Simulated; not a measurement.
A: Ag2S (space group Cmcm), a = 4.654 Å, b = 6.929 Å, c = 7.208 Å, α = β = γ = 90.00°
B: Cu (space group P6_3/mmc), a = 2.515 Å, b = 2.515 Å, c = 8.263 Å, α = 90.00°, β = 90.00°, γ = 120.00°
C: HfO2 (space group Pnma), a = 5.5268 Å, b = 3.2938 Å, c = 6.4531 Å, α = β = γ = 90.00°

Scan: energy against volume (even scaling of the relaxed cell, symmetry kept). All come from one method, each on a k mesh of its own. All were relaxed with their symmetry unable to fall. Cu is run without spin polarisation. HfO2 is run without spin polarisation. Spin-orbit coupling is left out. The relaxation of Ag2S began in Cm and ended in this group. This structure of Ag2S comes from the Materials Project and wasn't matched to a measured cell, so whether it has been observed is unchecked; the measured ambient cells at hand have space group No. 14. This structure of Cu comes from the Materials Project and wasn't matched to a measured cell, so whether it has been observed is unchecked; the measured ambient cells at hand have space group No. 225. This structure of HfO2 comes from the Materials Project and wasn't matched to a measured cell, so whether it has been observed is unchecked; the measured ambient cells at hand have space group No. 14 or 225.

Question: Rank these by bulk modulus at fixed cell shape (fitted) (lowest first), as PBEsol (plane waves to 420 eV, PAW, scalar-relativistic) gives it.

Answer: A (49.8 GPa), B (167 GPa), C (255 GPa)

(A scan under strain: stresses follow from slopes of the energy per volume, elastic moduli from its curvatures.)
